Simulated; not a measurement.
CdTe:
```
CELL_PARAMETERS angstrom
      3.70283     0.00000     0.00000
      0.00000     3.70283     0.00000
      0.00000     0.00000     3.70283
ATOMIC_POSITIONS crystal
  Cd 0.00000 0.00000 0.00000
  Te 0.50000 0.50000 0.50000
```

This is the PBEsol-relaxed structure.

Problem. All from PBEsol (plane waves, PAW), unless another level is named. Give the electronic character.

Solution. metallic (no gap).

Problem. What about the density of states at the Fermi level?

Solution. 0.71 states/eV per atom (mean over ±0.08 eV).

Problem. Next, the formation energy from the elements (no fitted shifts)?

Solution. 0.085 eV/atom.

Problem. Give the gap with spin–orbit coupling.

Solution. none (metallic).

Space group Pm-3m (CsCl type). The start of the workflow was typed in or built on a structure type; neither database checked (COD, Materials Project) lists it. It is not the phase usual at ambient conditions (space group No. 216). Symmetry was held in the PBEsol relaxation. At this level the phase is mechanically unstable. The references are the lowest solids computed at this level, not always the standard phases. Scalar-relativistic: spin–orbit coupling is off unless named, which matters more the heavier the elements.

Potentials: the earlier of the program's two PAW sets. The files were generated under PBE; for other functionals the program regenerates the frozen cores, and for LDA and PBEsol the local potential too.
